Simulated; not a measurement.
In PBE in a plane-wave PAW code, AlN in the rock salt structure (Fm-3m) relaxes to a = 4.071 Å. Al has 6 nearest neighbours from 2.04 Å (octahedral); N has 6 nearest neighbours from 2.04 Å (octahedral). Against the elements it lies at -1.19 eV/atom, with no fitted shifts.

It is gapped at this level: 4.44 eV (indirect). The valence maximum lies at Γ and the conduction minimum at X (3 equivalent valleys). The electron mass is 0.33, 0.33, 0.58 mₑ (principal values).

An equation-of-state fit gives a bulk modulus of 251 GPa.

This is a known high-pressure phase of the composition, computed here at zero pressure and temperature. The cell was relaxed with PBE under the symmetry of its start; its stability against distortions is not shown here. The references are the lowest solids computed at this level, not always the standard phases (solids in place of the gases).

Potentials: the later of the program's two PAW sets.
